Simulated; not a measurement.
**Question.** Name crystals whose computed values (PBEsol in a plane-wave PAW code) fall in these windows: G_Hill (GPa) 120 to 150; Θ_D (K) 650 to 780.

**Answer.** 

```csv
crystal,G_Hill (GPa),Θ_D (K)
"VS, NiAs type",135,704
"CaZrN2, R-3m (Ca on 3a, Zr on 3b, N on 6c)",133,713
"NbSi2, P6_222 (Nb on 3d, Si on 6j)",149,687
"ZrC, anti-NiAs type (C on 2a, Zr on 2c)",143,652
"Ti3GeC2, P6_3/mmc (Ti on 4f, Ti on 2a, Ge on 2b, C on 4f)",140,723
```
Others may fit too.

Not the usual ambient phase: ZrC, anti-NiAs type. Standing as an ambient phase not checked: VS, NiAs type; CaZrN2, R-3m (Ca on 3a, Zr on 3b, N on 6c); Ti3GeC2, P6_3/mmc (Ti on 4f, Ti on 2a, Ge on 2b, C on 4f). All cells were relaxed under the symmetry of their starts (and spin orders); stability against distortions was not tested throughout. Rows with no word on spin ran without spin polarisation. Scalar-relativistic: spin–orbit coupling is off unless named, which matters more the heavier the elements.

Potentials: the later of the program's two PAW sets.
